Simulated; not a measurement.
Task: Monolayer Ti3C2Cl2 (M3X2T2 MXene-type, P-3m1 in the vacuum cell, 7 atoms) is relaxed with plane-wave PAW PBE. What in-plane lattice and thickness result?

Result: a = 3.189 Å; 8.00 Å between the outermost nuclei.

Electronic character: metallic. Work function: 4.52 eV. Highest zone-centre frequency: 640 cm⁻¹. Dynamical stability at Γ: no clearly imaginary mode.

The layer was typed in or built on a layer type; whether it exists free-standing was not checked. The cell was relaxed with PBE under the symmetry of its start. The run is not spin-polarised. Without spin polarisation and U, an open-shell compound can come out a false metal. As this level gives no gap, phonon frequencies hold no LO–TO term and depend on the k-mesh and smearing (Fermi–Dirac, 0.1 eV here).

Potentials: the later of the program's two PAW sets.
